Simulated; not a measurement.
The relaxed structure here is a generated cell of Bi: the first start was made by placing the elements on the sites of a structure type, and the end was not matched to a known phase here, so it may be hypothetical. Known forms of Bi include space group No. 166.

A relaxed structure of Bi. Space group Pm-3n (No. 223). Computed with r2SCAN (plane waves to 500 eV, PAW, scalar-relativistic).

```cif
data_Bi8
_chemical_formula_sum 'Bi8'
_space_group_name_H-M_alt 'P 1'
_space_group_IT_number 1
_cell_length_a 6.35021
_cell_length_b 6.35021
_cell_length_c 6.35021
_cell_angle_alpha 90.000
_cell_angle_beta 90.000
_cell_angle_gamma 90.000
loop_
_space_group_symop_operation_xyz
  'x, y, z'
loop_
_atom_site_label
_atom_site_type_symbol
_atom_site_fract_x
_atom_site_fract_y
_atom_site_fract_z
_atom_site_occupancy
Bi1 Bi 0.25000 0.00000 0.50000 1
Bi2 Bi 0.75000 0.00000 0.50000 1
Bi3 Bi 0.00000 0.50000 0.25000 1
Bi4 Bi 0.00000 0.50000 0.75000 1
Bi5 Bi 0.50000 0.25000 0.00000 1
Bi6 Bi 0.50000 0.75000 0.00000 1
Bi7 Bi 0.00000 0.00000 0.00000 1
Bi8 Bi 0.50000 0.50000 0.50000 1
```

```json
{
  "volume_per_atom": "32.01 Å³",
  "band_gap": "zero (metallic)",
  "Density of states at the Fermi level": "about 0.76 states/eV/atom (0.05 eV Fermi–Dirac broadening, 8×8×8 k-mesh)",
  "shortest_distances": "Bi–Bi 3.18 Å",
  "k-mesh": "8×8×8"
}
```

No spin polarisation in the result.

The run could not lower the symmetry of its start; a shaken copy of this end point relaxes with r2SCAN to R-3m (No. 166), 0.37 eV/atom lower.
